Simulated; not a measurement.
CoCl2:
```yaml
crystal:
  lattice:
    - [1.76727, 1.02033, 5.78431]
    - [-1.76727, 1.02033, 5.78431]
    - [0.00000, -2.04067, 5.78431]
  atoms:
    - { symbol: Co, position: [0.00000, 0.00000, 0.00000] }
    - { symbol: Cl, position: [0.74280, 0.74280, 0.74280] }
    - { symbol: Cl, position: [0.25720, 0.25720, 0.25720] }
```
The run is spin-polarised, in the one order tried: ferromagnetic.

Relaxed with r²SCAN+D4.

Give charges, moments and volumes of the independent atoms from Bader basins, plane-wave PAW r²SCAN+D4.



| atom | Bader charge (e) | Bader moment (μB) | Bader volume (Å³) |
|---|---|---|---|
| Co1 | +1.23 | 2.64 | 10.3 |
| Cl2 | -0.61 | 0.18 | 26.1 |

Space group R-3m. The first step of the workflow began from a Materials Project structure, measured or hypothetical; the Crystallography Open Database files this formula in space group No. 166, but the cells were not matched. Its standing as an ambient phase is unchecked. Symmetry was held in the r²SCAN+D4 relaxation; its stability against distortions is not shown here. Spin order of the final state: ferromagnetic, the only order run, not a proven ground state. The cell computed holds one magnetic atom, so no antiferromagnetic order was within reach. Other orbital occupations within this spin state were not tried. No Hubbard U is applied.

Potentials: the later of the program's two PAW sets.
